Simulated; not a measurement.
SrO:
```yaml
crystal:
  lattice:
    - [3.58076, 0.00000, 0.00000]
    - [0.00000, 3.58076, 0.00000]
    - [0.00000, 0.00000, 31.00000]
  atoms:
    - { symbol: Sr, position: [0.00000, 0.50000, 0.45843] }
    - { symbol: O, position: [0.50000, 0.00000, 0.46166] }
    - { symbol: O, position: [0.00000, 0.50000, 0.53834] }
    - { symbol: Sr, position: [0.50000, 0.00000, 0.54157] }
```
Free-standing layer in the xy plane with vacuum along z and no interaction between images.

Relaxed with PBE.

**Question.** Tabulate the total density of states from DFT-PBE with PAW potentials.

**Answer.** States/eV per cell of 4 atoms, means over 0.25 eV bins, energy of the bin centre from the valence-band maximum.

| E (eV) | total |
|---|---|
| -7.85 | 0.00 |
| -7.60 | 0.00 |
| -7.35 | 0.00 |
| -7.10 | 0.00 |
| -6.85 | 0.00 |
| -6.60 | 0.00 |
| -6.35 | 0.00 |
| -6.10 | 0.00 |
| -5.85 | 0.00 |
| -5.60 | 0.00 |
| -5.35 | 0.00 |
| -5.10 | 0.00 |
| -4.85 | 0.00 |
| -4.60 | 0.00 |
| -4.35 | 0.00 |
| -4.10 | 0.00 |
| -3.85 | 0.00 |
| -3.60 | 0.00 |
| -3.35 | 0.00 |
| -3.10 | 0.00 |
| -2.85 | 0.00 |
| -2.60 | 0.00 |
| -2.35 | 0.00 |
| -2.10 | 0.00 |
| -1.85 | 1.23 |
| -1.60 | 3.18 |
| -1.35 | 5.12 |
| -1.10 | 4.85 |
| -0.85 | 13.77 |
| -0.60 | 11.68 |
| -0.35 | 5.39 |
| -0.10 | 2.78 |
| 0.15 | 0.00 |
| 0.40 | 0.00 |
| 0.65 | 0.00 |
| 0.90 | 0.00 |
| 1.15 | 0.00 |
| 1.40 | 0.00 |
| 1.65 | 0.00 |
| 1.90 | 0.00 |
| 2.15 | 0.41 |
| 2.40 | 0.53 |
| 2.65 | 1.05 |
| 2.90 | 1.20 |
| 3.15 | 1.21 |

Space group P4/nmm (square). The layer was typed in or built on a layer type; whether it exists free-standing was not checked. Symmetry was held in the PBE relaxation; its stability against distortions is not shown here. Spin–orbit coupling is left out wherever it is not named.

Potentials: the later of the program's two PAW sets.
